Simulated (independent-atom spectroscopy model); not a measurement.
## Microprobe k-ratios of MnRh₂O₄

Material: MnRh₂O₄, density 6.741 g/cm³ (from a DFT-relaxed cell). k-ratios are calculated against notional pure-element standards by Monte Carlo with 8000 tracks; absorption is included, secondary fluorescence is not, and H to Be give no line. Absorption of lines under 1 keV comes from tables that are poor there, so their k-ratios are uncertain by tens of per cent; lines near an edge of the matrix are ill-defined too.

Beam 25 keV at normal incidence, take-off angle 40°.

```
 line  mass share (%)  k-ratio  k / mass fraction  escaping fraction  mean depth (nm)
Mn Kα            16.9    0.150               0.89               0.86              530
Rh Lα            63.4    0.602               0.95               0.74              590
 O Kα            19.7   0.0332               0.17               0.06              650
```

Run: 0.82 s of CPU time on 1 thread of Intel(R) Xeon(R) Processor @ 2.60GHz (shared host), peak memory 0.87 GiB. The time includes the standards where they had not yet been cached.
